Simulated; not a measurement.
Input file for the program:

Input:
```yaml
crystal:
  lattice:
    - [4.6901581956, 0.0, 0.0]
    - [0.0, 4.6901581956, 0.0]
    - [0.0, 0.0, 4.6901581956]
  atoms:
    - { symbol: Lu, position: [0.0, 0.0, 0.0] }
    - { symbol: Tl, position: [0.0, 0.5, 0.5] }
    - { symbol: Tl, position: [0.5, 0.0, 0.5] }
    - { symbol: Tl, position: [0.5, 0.5, 0.0] }
kpoints:
  mp_grid: { grid: [9, 9, 9] }
hamiltonian:
  xc: r2scan
  pseudopotentials: { kind: paw }
scf:
  occupations: { method: gaussian, width: 0.1 }
relax:
  f_tol: 0.01
  max_steps: 60
  cell: { stress_tol: 0.008 }
output: { eigenvalues: true }
```

Output (shortened):

```
Pseudopotential: Lu, paw, valence charge 25
Pseudopotential: Tl, paw, valence charge 13
Functional definition: r2SCAN
Crystal: 4 atoms, lattice volume = 103.172 Å³
Basis set: ecut = 500 eV, 2601 PW (Γ), exchange–correlation on 144×144×144 points (64 copies of the dense FFT grid, shifted against one another)
Bands: 39, of which v1, the nominal top of the filled ones, is band 32 counted from 1 (31 counted from 0)
Symmetry: 48 space group operations
Space group: Pm-3m (ITA 221), of the structure as read, at distance tolerance 4.7e-5 Å
k-points: 35 of 729
SCF iter   1: F=—  HF=-49120.173106 eV  |F-HF|=—  |Δ(HF+E_count)|=         —  Δρ=1.02e-2  dr2=9.75e-2  dr2_τ=4.26e-2  ethr=1.77e-3  ⟨swp⟩=7.1  Hψ=5653  notcnv=0  defer=3
preconditioner: auto → Kerker (q_TF=auto, 2.520 Å⁻¹)
SCF iter   2: F=—  HF=-49120.162362 eV  |F-HF|=—  |Δ(HF+E_count)|=   1.07e-2  Δρ=5.25e-3  dr2=3.04e-2  dr2_τ=3.51e-3  ethr=1.52e-4  ⟨swp⟩=2.1  Hψ=2966  notcnv=0  defer=52
SCF iter   3: F=—  HF=-49120.152940 eV  |F-HF|=—  |Δ(HF+E_count)|=   9.42e-3  Δρ=3.07e-3  dr2=1.43e-2  dr2_τ=4.46e-4  ethr=4.76e-5  ⟨swp⟩=2.0  Hψ=2355  notcnv=0  defer=52
SCF iter   4: F=—  HF=-49120.151290 eV  |F-HF|=—  |Δ(HF+E_count)|=   1.65e-3  Δρ=1.57e-3  dr2=5.18e-3  dr2_τ=6.54e-5  ethr=2.23e-5  ⟨swp⟩=2.0  Hψ=2711  notcnv=0  defer=52
SCF iter   5: F=—  HF=-49120.151035 eV  |F-HF|=—  |Δ(HF+E_count)|=   2.55e-4  Δρ=4.14e-4  dr2=4.50e-4  dr2_τ=3.21e-6  ethr=8.10e-6  ⟨swp⟩=2.0  Hψ=2242  notcnv=0  defer=52
SCF iter   6: F=—  HF=-49120.151062 eV  |F-HF|=—  |Δ(HF+E_count)|=   2.72e-5  Δρ=1.19e-4  dr2=2.97e-5  dr2_τ=4.82e-7  ethr=7.03e-7  ⟨swp⟩=2.1  Hψ=1884  notcnv=0  defer=52
SCF iter   7: F=—  HF=-49120.151071 eV  |F-HF|=—  |Δ(HF+E_count)|=   8.57e-6  Δρ=2.92e-5  dr2=1.36e-6  dr2_τ=1.61e-7  ethr=4.64e-8  ⟨swp⟩=2.0  Hψ=2425  notcnv=0  defer=52
SCF iter   8: F=—  HF=-49120.151072 eV  |F-HF|=—  |Δ(HF+E_count)|=   1.45e-6  Δρ=1.59e-5  dr2=2.96e-7  dr2_τ=1.36e-8  ethr=2.12e-9  ⟨swp⟩=2.1  Hψ=2443  notcnv=0  defer=52
SCF iter   9: F=-49120.151073 eV  HF=-49120.151073 eV  |F-HF|=1.98e-8  |Δ(HF+E_count)|=   4.16e-7  Δρ=4.96e-6  dr2=3.46e-8  dr2_τ=1.16e-9  ethr=1.56e-10  ⟨swp⟩=10.5  Hψ=7789  notcnv=0
SCF 1 converged in 9 iterations: F = -49120.151073 eV  dr2 = 3.46e-8
relax step   1: F+E_penalty+E_count = -49120.15107259 eV  Δ(F+E_penalty+E_count) = +0.000e0 eV  max|allowed force component| = 0.0 eV/Å  Δτ_max = 0.0000 Å  P = +0.141 GPa  Ω = 103.172 Å³  (9 SCF iters, dr2 threshold 1.00e-7 eV, accepted)
Crystal: 4 atoms, lattice volume = 103.539 Å³
iter 1 solved again at ethr=1.83e-7 eV; its pass at ethr=3.10e-3 eV (dr2=1.17e-4 eV) is discarded
SCF iter   1: F=—  HF=-49120.150078 eV  |F-HF|=—  |Δ(HF+E_count)|=         —  Δρ=1.91e-4  dr2=1.14e-4  dr2_τ=4.75e-4  ethr=1.83e-7  ⟨swp⟩=2.0  Hψ=6387  notcnv=0
preconditioner: auto → Kerker (q_TF=auto, 2.518 Å⁻¹)
SCF iter   2: F=—  HF=-49120.151158 eV  |F-HF|=—  |Δ(HF+E_count)|=   1.08e-3  Δρ=1.35e-4  dr2=6.35e-5  dr2_τ=5.83e-7  ethr=1.79e-7  ⟨swp⟩=2.0  Hψ=2488  notcnv=0
SCF iter   3: F=—  HF=-49120.151141 eV  |F-HF|=—  |Δ(HF+E_count)|=   1.66e-5  Δρ=4.94e-5  dr2=3.54e-6  dr2_τ=1.20e-6  ethr=9.92e-8  ⟨swp⟩=2.0  Hψ=1784  notcnv=0
SCF iter   4: F=—  HF=-49120.151144 eV  |F-HF|=—  |Δ(HF+E_count)|=   2.52e-6  Δρ=4.05e-5  dr2=1.68e-6  dr2_τ=7.53e-7  ethr=5.54e-9  ⟨swp⟩=2.1  Hψ=2497  notcnv=0
SCF iter   5: F=—  HF=-49120.151143 eV  |F-HF|=—  |Δ(HF+E_count)|=   6.68e-7  Δρ=1.61e-5  dr2=2.88e-7  dr2_τ=3.13e-8  ethr=2.62e-9  ⟨swp⟩=2.0  Hψ=2447  notcnv=0
SCF iter   6: F=-49120.151143 eV  HF=-49120.151143 eV  |F-HF|=1.76e-8  |Δ(HF+E_count)|=   7.97e-8  Δρ=4.56e-6  dr2=2.53e-8  dr2_τ=5.91e-9  ethr=7.72e-11  ⟨swp⟩=5.1  Hψ=7983  notcnv=0
SCF 2 converged in 6 iterations: F = -49120.151143 eV  dr2 = 2.53e-8
relax step   2: F+E_penalty+E_count = -49120.15114303 eV  Δ(F+E_penalty+E_count) = -7.044e-5 eV  max|allowed force component| = 0.0 eV/Å  Δτ_max = 0.0000 Å  P = -0.053 GPa  Ω = 103.539 Å³  energy of the carried Pulay correction = -2.964e-5 eV  (6 SCF iters, …
Crystal: 4 atoms, lattice volume = 103.439 Å³
iter 1 solved again at ethr=1.33e-8 eV; its pass at ethr=3.10e-3 eV (dr2=8.48e-6 eV) is discarded
SCF iter   1: F=—  HF=-49120.151085 eV  |F-HF|=—  |Δ(HF+E_count)|=         —  Δρ=5.20e-5  dr2=8.37e-6  dr2_τ=3.49e-5  ethr=1.33e-8  ⟨swp⟩=2.0  Hψ=6394  notcnv=0
preconditioner: auto → Kerker (q_TF=auto, 2.518 Å⁻¹)
SCF iter   2: F=—  HF=-49120.151167 eV  |F-HF|=—  |Δ(HF+E_count)|=   8.14e-5  Δρ=3.60e-5  dr2=4.40e-6  dr2_τ=4.24e-8  ethr=1.31e-8  ⟨swp⟩=2.0  Hψ=2488  notcnv=0
SCF iter   3: F=—  HF=-49120.151168 eV  |F-HF|=—  |Δ(HF+E_count)|=   1.40e-6  Δρ=1.65e-5  dr2=3.96e-7  dr2_τ=6.78e-8  ethr=6.88e-9  ⟨swp⟩=2.0  Hψ=1778  notcnv=0
SCF iter   4: F=—  HF=-49120.151168 eV  |F-HF|=—  |Δ(HF+E_count)|=   2.76e-7  Δρ=9.61e-6  dr2=9.39e-8  dr2_τ=6.13e-8  ethr=6.18e-10  ⟨swp⟩=2.1  Hψ=2496  notcnv=0
SCF iter   5: F=—  HF=-49120.151168 eV  |F-HF|=—  |Δ(HF+E_count)|=   1.62e-8  Δρ=3.71e-6  dr2=1.54e-8  dr2_τ=1.65e-9  ethr=1.47e-10  ⟨swp⟩=2.0  Hψ=2450  notcnv=0
SCF iter   6: F=-49120.151168 eV  HF=-49120.151168 eV  |F-HF|=8.37e-10  |Δ(HF+E_count)|=   4.70e-9  Δρ=1.06e-6  dr2=1.40e-9  dr2_τ=2.16e-10  ethr=1.08e-11  ⟨swp⟩=5.6  Hψ=6237  notcnv=0
SCF 3 converged in 6 iterations: F = -49120.151168 eV  dr2 = 1.40e-9
relax step   3: F+E_penalty+E_count = -49120.15116771 eV  Δ(F+E_penalty+E_count) = -2.469e-5 eV  max|allowed force component| = 0.0 eV/Å  Δτ_max = 0.0000 Å  P =  0.000 GPa  Ω = 103.439 Å³  energy of the carried Pulay correction = -2.156e-5 eV  (6 SCF iters, …
Crystal: 4 atoms, lattice volume = 103.439 Å³
iter 1 solved again at ethr=7.00e-9 eV; its pass at ethr=3.10e-3 eV (dr2=4.48e-6 eV) is discarded
SCF iter   1: F=—  HF=-49120.151189 eV  |F-HF|=—  |Δ(HF+E_count)|=         —  Δρ=8.80e-6  dr2=3.79e-9  dr2_τ=6.00e-9  ethr=7.00e-9  ⟨swp⟩=4.3  Hψ=10648  notcnv=0
preconditioner: auto → Kerker (q_TF=auto, 2.518 Å⁻¹)
SCF iter   2: F=—  HF=-49120.151190 eV  |F-HF|=—  |Δ(HF+E_count)|=   9.61e-7  Δρ=4.48e-6  dr2=1.24e-9  dr2_τ=6.10e-9  ethr=5.92e-12  ⟨swp⟩=2.9  Hψ=3098  notcnv=0
SCF iter   3: F=—  HF=-49120.151190 eV  |F-HF|=—  |Δ(HF+E_count)|=   1.99e-7  Δρ=2.14e-6  dr2=4.67e-10  dr2_τ=1.34e-9  ethr=1.93e-12  ⟨swp⟩=2.0  Hψ=2459  notcnv=0
SCF iter   4: F=—  HF=-49120.151190 eV  |F-HF|=—  |Δ(HF+E_count)|=   5.74e-8  Δρ=3.48e-7  dr2=8.04e-11  dr2_τ=2.70e-11  ethr=1.00e-12  ⟨swp⟩=2.1  Hψ=2498  notcnv=0
SCF iter   5: F=—  HF=-49120.151190 eV  |F-HF|=—  |Δ(HF+E_count)|=  9.46e-10  Δρ=9.20e-8  dr2=9.11e-12  dr2_τ=1.74e-12  ethr=1.00e-12  ⟨swp⟩=2.0  Hψ=1548  notcnv=0
SCF iter   6: F=—  HF=-49120.151190 eV  |F-HF|=—  |Δ(HF+E_count)|=    0.00e0  Δρ=3.06e-8  dr2=6.71e-13  dr2_τ=1.10e-13  ethr=1.00e-12  ⟨swp⟩=5.1  Hψ=7336  notcnv=0
SCF iter   7: F=-49120.151190 eV  HF=-49120.151190 eV  |F-HF|=1.46e-11  |Δ(HF+E_count)|=  5.09e-11  Δρ=1.55e-8  dr2=2.80e-13  dr2_τ=1.68e-14  ethr=1.00e-12  ⟨swp⟩=5.7  Hψ=6085  notcnv=0
SCF 4 converged in 7 iterations: F = -49120.151190 eV  dr2 = 2.80e-13
relax step   4: F+E_penalty+E_count = -49120.15118998 eV  Δ(F+E_penalty+E_count) = -2.227e-5 eV  max|allowed force component| = 0.0 eV/Å  Δτ_max = 0.0000 Å  P =  0.000 GPa  Ω = 103.439 Å³  stress off target by 7.91e-5 GPa  SCF on the basis re-selected at this …
basis re-selected at this cell: Δ(F+E_penalty+E_count) = -2.227e-5 eV, ΔP = +0.000 GPa vs the last step
the relaxation is at rest under the 48 symmetry operations that the run kept from its start: a minimum is not shown …
SCF converged after 7 iterations
Stability not checked: this state was not tested for a lower state beside it, because too few of the mixer's solves of this state at the end of the SCF gave a …
Free energy (F): -49120.151190 eV
Harris-Foulkes:  -49120.151190 eV  (|F-HF|=1.46e-11)
Internal energy: -49120.139370 eV  (E = F + TS)
E sigma→0 (E₀):  -49120.145280 eV
Entropy (-TS):   -0.011820 eV (-2.955 meV/atom)
Fermi energy:    12.932615 eV
--- Per-component energies (eV) ---
  E_band       = 41.821298
  E_kinetic    = 1425.738264
  E_local      = -9614.324810  (includes V_loc(G=0)·N_el)
  E_nonlocal   = 1520.599370
  E_hartree    = 3950.911823
  E_xc         = -869.018580
  E_vxc        = -761.870378  (∫ρ·V_xc dr)
  E_paw        = -37963.438956  (= ΣΔE_a)
  E_vpaw       = -482.567382  (= ΣTr[D̂ρ^β])
  E_aug_tail   = 0.000070  (compensation charges beyond the density's cutoff)
  E_vtau       = 52.422498  (kinetic-family band-sum trace: ∫τ·v_τ [+ j·A + Jᵃ·Aᵃ] dr)
  E_ewald      = -7574.403356
  E_core_change = 3.796806  (= ΣΔE_core)
  E_smearing   = -0.011820  (= −TS)
  E_closure    =  0.000000  (closes the sum)
  Σ components = -49120.151190   (vs F -49120.151190, Δ=0.00e0)
  [band-id]    e_kinetic+e_local+e_nonlocal+2·e_hartree+e_vxc+e_vpaw+e_augmentation_tail+e_vtau = 41.821277   (vs E_band 41.821298, Δ=-2.09e-5)
--- Forces (eV/Å), atoms counted from 1 ---
  atom   1  Lu     0.00000000     0.00000000     0.00000000
  atom   2  Tl     0.00000000     0.00000000     0.00000000
  atom   3  Tl     0.00000000     0.00000000     0.00000000
  atom   4  Tl     0.00000000     0.00000000     0.00000000
  max |Σ_I F_I| component: 0.0 eV/Å
--- Stress (GPa, compression-positive) ---
       -0.000079       0.000000       0.000000
        0.000000      -0.000079       0.000000
        0.000000       0.000000      -0.000079
  P = ⅓ Tr σ = -0.0001 GPa (-0.001 kbar)
--- Band table (eV; the first three rows and the last of 35) ---
  k-point 0: bands = ["-45.8818", "-15.8930", "-15.8930", "-15.8930", "0.2895", "0.3200", "0.3200", "0.3200", "0.5704", "0.5704", "0.9218", "0.9218", "0.9218", "1.1153", "1.1153", "1.3734", "1.4337", "1.4337", "1.4337", "2.2553", "6.9883", "6.9883", "6.9883", …
  k-point 1: bands = ["-45.8818", "-15.8945", "-15.8931", "-15.8931", "0.3129", "0.3275", "0.3463", "0.3463", "0.5795", "0.5948", "0.9139", "0.9237", "0.9237", "1.0973", "1.1157", "1.3561", "1.3947", "1.3947", "1.4337", "2.3569", "6.9857", "6.9891", "6.9891", …
  k-point 2: bands = ["-45.8818", "-15.8982", "-15.8932", "-15.8932", "0.3476", "0.3780", "0.4232", "0.4232", "0.6033", "0.6627", "0.8929", "0.9273", "0.9273", "1.0433", "1.1161", "1.2873", "1.2873", "1.3067", "1.4338", "2.6630", "6.9563", "6.9795", "6.9906", …
  k-point 34: bands = ["-45.8815", "-15.9010", "-15.9007", "-15.9007", "0.4472", "0.4614", "0.4819", "0.4819", "0.6735", "0.6735", "0.6940", "0.9335", "0.9564", "0.9564", "1.0224", "1.0224", "1.3436", "1.3436", "1.3701", "6.4872", "6.8562", "6.8562", …
--- Relaxed structure (3 steps of the walk, 3 accepted, 1 SCFs on fresh bases) ---
  F+E_penalty+E_count = -49120.15118998 eV   max|allowed force component| = 0.0 eV/Å   (the final SCF, on the basis selected at the relaxed cell)
  cell:  # Å, volume = 103.4386 Å³
    - [4.694192772561951, 0.0, 0.0]
    - [0.0, 4.694192772561951, 0.0]
    - [0.0, 0.0, 4.694192772561951]
  atoms:
    - { symbol: Lu, position: [0.0, 0.0, 0.0] }
    - { symbol: Tl, position: [0.0, 0.5, 0.5] }
    - { symbol: Tl, position: [0.5, 0.0, 0.5] }
    - { symbol: Tl, position: [0.5, 0.5, 0.0] }
```

Cost: roughly 60 core-seconds on shared cores.

The workflow started from a Materials Project entry (that database holds measured and hypothetical structures alike); the Crystallography Open Database files this formula in space group No. 221, but the cells were not matched. Whether it is the stable phase at ambient conditions was not checked. The cell was relaxed with r²SCAN under the symmetry of its start; whether a distortion lowers the energy is not shown. Spin–orbit coupling is left out wherever it is not named.

Potentials: the later of the program's two PAW sets.

The program is a plane-wave DFT code.
